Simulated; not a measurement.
RbCl:
```yaml
crystal:
  lattice:
    - [0.00000, 3.30741, 3.30741]
    - [3.30741, 0.00000, 3.30741]
    - [3.30741, 3.30741, 0.00000]
  atoms:
    - { symbol: Rb, position: [0.00000, 0.00000, 0.00000] }
    - { symbol: Cl, position: [0.50000, 0.50000, 0.50000] }
```

Relaxed with r²SCAN. Special points in fractions of this cell's reciprocal vectors: Γ (0.000, 0.000, 0.000); X (0.500, 0.000, 0.500); U (0.625, 0.250, 0.625); K (0.375, 0.375, 0.750); L (0.500, 0.500, 0.500); W (0.500, 0.250, 0.750).

Q: List the band energies nearest the valence-band maximum at these points for plane-wave PAW r²SCAN.

A: In eV from the valence-band maximum; about four levels below and three above (degenerate sets whole), none deeper than 8.9 eV; points with the same levels are listed once.

```tsv
k	below	above
Γ	-8.19 -8.19 -8.19 0.00 0.00 0.00	5.55 8.59 8.59 8.59
X	-8.29 -8.29 -0.33 -0.10 -0.10	6.67 8.83 10.13
U	-8.25 -0.39 -0.29 -0.21	7.41 9.16 9.82
L	-8.17 -0.82 -0.32 -0.32	8.16 8.49 10.85 10.85
W	-8.18 -0.42 -0.24 -0.24	8.13 8.13 10.13
```

Space group Fm-3m (rock salt). Symmetry was held in the r²SCAN relaxation; phonons on a q-mesh show no instability. Scalar-relativistic: spin–orbit coupling is off unless named, which matters more the heavier the elements.

Potentials: the later of the program's two PAW sets.
